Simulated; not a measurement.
YPt3 (I4/mmm), relaxed and computed with several functionals (plane waves, PAW).

```tsv
functional	a (Å)	c (Å)	V (Å³/atom)	ΔH_f (eV/atom)	B₀ by P(V) fit (GPa)
r²SCAN	4.071	8.456	17.52	-0.92	175
PBE	(withheld)	(withheld)	(withheld)	(withheld)	(withheld)
PBEsol	4.047	8.332	17.06	-0.83	185
```

Q: Some entries are withheld; supply them.

A: 
- PBE, a (Å): 4.106
- PBE, c (Å): 8.470
- PBE, V (Å³/atom): 17.85
- PBE, ΔH_f (eV/atom): -0.85
- PBE, B₀ by P(V) fit (GPa): 161

Constructed cells (a structure type filled with these elements, in neither database checked): YPt3, I4/mmm (Pt on 2b, Pt on 4d, Y on 2a). All cells were relaxed under the symmetry of their starts (and spin orders); stability against distortions was not tested throughout. Named crystals with no word on spin ran without spin polarisation. Scalar-relativistic: spin–orbit coupling is off unless named, which matters more the heavier the elements.

Potentials: the earlier of the program's two PAW sets. The files were generated under PBE; for other functionals the program regenerates the frozen cores, and for LDA and PBEsol the local potential too.

The program is a plane-wave DFT code.

Formation energies count from the lowest solids of the elements computed at the same level, not from gases.
